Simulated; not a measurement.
SiW3 (Fm-3m), relaxed with r²SCAN (plane waves, PAW): a = b = c = 6.207 Å, α = β = γ = 90.00°.

- ΔH_f (eV/atom) = 0.19
- B₀ by P(V) fit (GPa) = 284
- K_Hill (GPa) = 285
- G_Hill (GPa) = 73.3
- Θ_D (K) = 291

Task: The same phase is relaxed and computed with PBEsol in the same code. What are the cell and these values now?

Result: a = 6.1868 Å, b = 6.1868 Å, c = 6.1868 Å, α = 90.00°, β = 90.00°, γ = 90.00°.

* **ΔH_f (eV/atom)**: 0.14
* **B₀ by P(V) fit (GPa)**: 284
* **K_Hill (GPa)**: 285
* **G_Hill (GPa)**: 68.2
* **Θ_D (K)**: 281

Constructed cells (a structure type filled with these elements, in neither database checked): SiW3, Fm-3m (Si on 4a, W on 4b, W on 8c). All cells were relaxed under the symmetry of their starts (and spin orders); stability against distortions was not tested throughout. Named crystals with no word on spin ran without spin polarisation. Spin–orbit coupling is left out wherever it is not named.

Potentials: the earlier of the program's two PAW sets. The files were generated under PBE; for other functionals the program regenerates the frozen cores, and for LDA and PBEsol the local potential too.

The program is a plane-wave DFT code.

Formation energies count from the lowest solids of the elements computed at the same level, not from gases.
